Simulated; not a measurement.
**Magnetic orders of TlFe2Se2**

All numbers below come from DFT PBE, scalar-relativistic, plane waves, PAW.

```xyz
5
Lattice="-1.8513 1.8513 7.6942 1.8513 -1.8513 7.6942 1.8513 1.8513 -7.6942" Properties=species:S:1:pos:R:3 pbc="T T T"
Tl    0.0000    0.0000    0.0000
Fe    0.0000    1.8513    3.8471
Fe    1.8513    0.0000    3.8471
Se    0.0000    0.0000    9.8901
Se    0.0000    0.0000    5.4984
```

* plane-wave cutoff: 420 eV
* Γ-centred k-mesh: 14×14×14
* occupation rule: Gaussian smearing, 0.1 eV
* list of starting moments (μB, in atom order): 0 4 4 0 0
* check for lower electronic states after the SCF: off

Signs run over the atoms with starting moments. The large starts are 0 5 5 0 0 μB. The small starts are 0 0.5 0.5 0 0 μB. Site moments are spin moments in atom-centred spheres that scale with the neighbour distance. The states are those that the runs reached from these starts; a lower one can exist.

Starts tried: no spin; ferromagnetic; large parallel starting moments; antiferromagnetic in the cell, signs +-; small parallel starting moments. Which state comes out lowest, and what are the moments?

The lowest state is ferromagnetic, reached from the start “ferromagnetic” and the start “large parallel starting moments” and the start “small parallel starting moments”, with site moments (μB) Tl +0.07, Fe +2.71 (×2).

```tsv
start	ends	energy above lowest (meV/atom)	site moments (μB)	gap on mesh (eV)	P (GPa)
no spin	non-magnetic	220	none over 0.05	metal	-7.7
ferromagnetic	ferromagnetic	0.00	Tl +0.07, Fe +2.71 (×2)	metal	-0.2
large parallel starting moments	ferromagnetic	0.00	Tl +0.07, Fe +2.71 (×2)	metal	-0.2
antiferromagnetic in the cell, signs +-	antiferromagnetic	68.2	Fe +2.32, Fe -2.32	metal	-1.9
small parallel starting moments	ferromagnetic	0.00	Tl +0.07, Fe +2.71 (×2)	metal	-0.2
```

Cost: 5 runs of about 28 core-minutes in all, on Arm Neoverse V1 (shared hosts).